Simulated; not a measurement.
AlGaAs₂:
```yaml
crystal:
  lattice:
    - [2.00560, 1.15793, 6.54779]
    - [-2.00560, 1.15793, 6.54779]
    - [0.00000, -2.31586, 6.54779]
  atoms:
    - { symbol: Al, position: [0.99970, 0.99970, 0.99970] }
    - { symbol: Ga, position: [0.50021, 0.50021, 0.50021] }
    - { symbol: As, position: [0.12487, 0.12487, 0.12487] }
    - { symbol: As, position: [0.62525, 0.62525, 0.62525] }
```

Relaxed with r²SCAN. Special points in fractions of this cell's reciprocal vectors: Γ (0.000, 0.000, 0.000); T (0.500, 0.500, 0.500); H2 (0.812, 0.188, 0.500); H0 (0.500, -0.188, 0.188); L (0.500, 0.000, 0.000); S0 (0.344, -0.344, 0.000); S2 (0.656, 0.000, 0.344); F (0.500, 0.000, 0.500).

List the band energies nearest the valence-band maximum at these points for DFT-r²SCAN with PAW potentials.

In eV from the valence-band maximum; about four levels below and three above (degenerate sets whole), none deeper than 8.9 eV; points with the same levels are listed once.

```json
[
 {"k": "Γ", "below": "-1.04 -1.04 -0.02 0.00 0.00", "above": "1.35 2.46 4.36 4.36 4.36"},
 {"k": "T", "below": "-0.76 -0.76 -0.45 -0.45", "above": "2.04 2.85 5.05 5.05"},
 {"k": "H2", "below": "-3.61 -3.52 -1.98 -1.95", "above": "2.75 3.28 5.87"},
 {"k": "L", "below": "-3.12 -2.93 -1.94 -1.83", "above": "2.65 2.83 5.29"},
 {"k": "S0", "below": "-3.82 -3.38 -2.16 -1.87", "above": "2.63 4.15 4.74"},
 {"k": "F", "below": "-2.50 -2.49 -1.02 -1.02", "above": "1.66 1.82 2.60"}
]
```

Space group R3m. The first step of the workflow began from a Materials Project structure, measured or hypothetical; the Crystallography Open Database copy checked does not list it. With Al and Ga taken as one species the cell has the higher symmetry F-43m, so it may be an ordered model of a mixed-site phase. Its standing as an ambient phase is unchecked. The r²SCAN relaxation kept the symmetry of its start; whether a distortion lowers the energy is not shown. Scalar-relativistic: spin–orbit coupling is off unless named, which matters more the heavier the elements.

Potentials: the earlier of the program's two PAW sets. The files were generated under PBE; for other functionals the program regenerates the frozen cores, and for LDA and PBEsol the local potential too.
